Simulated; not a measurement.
An input:

Input:
```yaml
crystal:
  lattice:
    - [0.0, 3.3480006019, 3.3480006019]
    - [3.3480006019, 0.0, 3.3480006019]
    - [3.3480006019, 3.3480006019, 0.0]
  atoms:
    - { symbol: Rb, position: [0.0, 0.0, 0.0] }
    - { symbol: Cl, position: [0.5, 0.5, 0.5] }
kpoints:
  mp_grid: { grid: [7, 7, 7] }
basis: { xc_grid: 2 }
hamiltonian:
  xc: pbe
  pseudopotentials: { kind: paw }
scf:
  occupations: { method: gaussian, width: 0.01 }
relax:
  f_tol: 0.01
  max_steps: 60
  cell: { stress_tol: 0.004 }
output: { eigenvalues: true }
```

Q: How many symmetry operations and irreducible k-points will the run report?

A: 48 operations, 20 of 343 k-points.

Q: With a cutoff of 420 eV, how many plane waves at Γ?

A: 1459.

It took roughly 7 core-seconds on shared server cores.

Space group Fm-3m (rock salt). The cell was relaxed with PBE under the symmetry of its start.

Potentials: the later of the program's two PAW sets.

The program is a plane-wave DFT code.
